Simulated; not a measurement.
The relaxed structure here is a generated cell of Mn: the first start was made by placing the elements on the sites of a structure type, and the end was not matched to a known phase here, so it may be hypothetical.

The end point of a relaxation of Mn. All values below come from PBEsol (plane waves to 420 eV, PAW, scalar-relativistic).

```
CELL_PARAMETERS angstrom
      4.22193     0.00000     0.00000
      0.00000     4.22193     0.00000
      0.00000     0.00000     2.43145
ATOMIC_POSITIONS crystal
  Mn 0.18255 0.18255 0.50000
  Mn 0.68255 0.31745 0.25000
  Mn 0.31745 0.68255 0.75000
  Mn 0.81745 0.81745 0.00000
```

Problem. Find the space group and the Wyckoff positions (tolerance 0.01 Å).

Solution. Space group P4₁2₁2 (No. 92); a = b = 4.2219 Å, c = 2.4314 Å, α = β = γ = 90.00°

```csv
atom,site,symmetry,x,y,z
Mn,4a,..2,0.1826,0.1826,0.5000
```

Problem. Give the shortest distances between elements (the closest pairs, up to four, under 3.6 Å).

Solution. Mn–Mn 2.27 Å.

The volume per atom comes out as 10.83 Å³. The band gap comes out as zero (metallic) and the density of states at the Fermi level comes out as about 1.2 states/eV/atom (0.05 eV Fermi–Dirac broadening, 9×9×15 k-mesh). The magnetic moment is zero (the starting moments vanished).

No spin polarisation in the result: the starting moments vanished. A magnetic state may lie lower.

The run could not lose the symmetry of its start, so the end can be a saddle point.
